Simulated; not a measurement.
Monolayer C (γ-graphyne-type, P6/mmm in the vacuum cell, 12 atoms) under equal strain ε along x and y, atoms relaxed, plane-wave PAW r²SCAN+D4. Strained cells keep size and symmetry, so buckling is not allowed; words on stability below refer to the unstrained layer.

| ε (%) | tension xx (N/m) | gap on the k-mesh (eV) |
|---|---|---|
| -4 | ? | ? |
| -2 | -6.58 | 0.50 |
| 0 | 0.00 | 0.57 |
| 2 | 5.39 | 0.64 |
| 4 | 9.77 | 0.73 |

Question: Fit the shown tensions and predict the withheld one.

Answer: A parabola gives σ = -0.03 + 299.7ε + (-1375)ε² N/m, whose slope estimates C11 + C12. At ε = -0.04 that is -14.22 N/m. The run itself gave -14.54 N/m.

Question: Do the same for the gap, with a straight line.

Answer: E_g = 0.57 + (3.80)ε eV gives 0.42 eV. The run gave 0.43 eV.

The layer was typed in or built on a layer type; whether it exists free-standing was not checked. It is flat by the symmetry kept. Symmetry was held in the r²SCAN+D4 relaxation; whether a distortion lowers the energy is not shown.

Potentials: the later of the program's two PAW sets.
